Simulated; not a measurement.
Si (Fd-3m), relaxed with r²SCAN (plane waves, PAW): a = b = c = 14.6878 Å, α = β = γ = 90.00°.

```
Property                         Value
-------------------------------  -----
gap (eV)                          0.78
B₀ by P(V) fit (GPa)              66.4
electron conductivity mass (mₑ)   0.27
```

Problem. The same phase is relaxed and computed with PBE in the same code. What are the cell and these values now?

Solution. a = b = c = 14.7444 Å, α = β = γ = 90.00°.

- gap (eV): 0.54
- B₀ by P(V) fit (GPa): 61.2
- electron conductivity mass (mₑ): 0.43

Not the usual ambient phase: Si, Fd-3m (Si on 8a, Si on 32e, Si on 96g). All cells were relaxed under the symmetry of their starts (and spin orders); stability against distortions was not tested throughout.

Potentials: the later of the program's two PAW sets.

The program is a plane-wave DFT code.
